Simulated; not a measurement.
SrCeN2 in space group R-3m (No. 166; N on 6c, Ce on 3b, Sr on 3a) at seven volumes, PBEsol (plane waves, PAW), shape and atoms relaxed at each. One row is withheld.

```csv
V (Å³/atom),P (GPa)
15.253,14.38
15.756,8.80
16.258,4.04
16.761,0.00
17.264,-3.44
17.767,?
18.270,-8.84
```

### Question
Fit the shown pressures and predict the withheld one.

### Answer
P = (3/2)B₀(x^(7/2) − x^(5/2))[1 + (3/4)(B′ − 4)(x − 1)] with x = (V₀/V)^(2/3). Least squares on the six rows gives V₀ = 16.761 Å³/atom, B₀ = 124 GPa, B′ = 4.39. At V = 17.767, x = 0.9619 and P = -6.36 GPa. The run itself gave -6.37 GPa.

The workflow started from an entry of the Crystallography Open Database (COD). Whether it is the stable phase at ambient conditions was not checked. The PBEsol relaxation kept the symmetry of its start; its stability against distortions is not shown here. The workflow began spin-polarised and lost its moments. The 4f shell is in the valence. No Hubbard U is applied. Scalar-relativistic: spin–orbit coupling is off unless named, which matters more the heavier the elements.

Potentials: the later of the program's two PAW sets.
